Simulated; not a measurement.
HgBr2 in space group Cmc2_1 (No. 36; Hg on 4a, Br on 4a, Br on 4a), the unnamed program at the PBE level (PAW). The conduction-band minimum lies at Γ, with 1 equivalent valley. Second derivatives d²E/dk² of the lowest band at one valley (eV·Å²), along Cartesian directions:

| direction | d²E/dk² |
|---|---|
| [100] | 9.703 |
| [010] | 13.88 |
| [001] | 14.77 |
| [110] | 11.79 |
| [101] | 12.24 |
| [011] | 14.32 |

Task: Find the principal effective masses, the density-of-states mass and the conductivity mass.

Result: Off-diagonal terms follow from H_xy = H[110] − (H_xx + H_yy)/2, and m*/mₑ = 7.620 eV·Å² over each eigenvalue: 0.52, 0.55, 0.79. One valley's DOS mass (m₁m₂m₃)^(1/3) = 0.61, conductivity mass 3/(Σ 1/mᵢ) = 0.60 mₑ.

Task: What effective density of states Nc follows at 300 K for parabolic valleys?

Result: Nc = 2.509e19 × 1 × (0.61)^(3/2) ≈ 1.2e19 cm⁻³.

The workflow started from an entry of the Crystallography Open Database (COD). Its standing as an ambient phase is unchecked. The cell was relaxed with PBE under the symmetry of its start; its stability against distortions is not shown here. The volume lies over 15 % above that of the usual cell of this phase: another minimum, or an error of the functional. A crystal of weakly bound molecules computed without a dispersion correction: the cell and the soft elastic constants depend strongly on that. Scalar-relativistic: spin–orbit coupling is off unless named, which matters more the heavier the elements.

Potentials: the later of the program's two PAW sets.

Edges and masses are those of Kohn–Sham bands, whose gap is no quasiparticle gap.
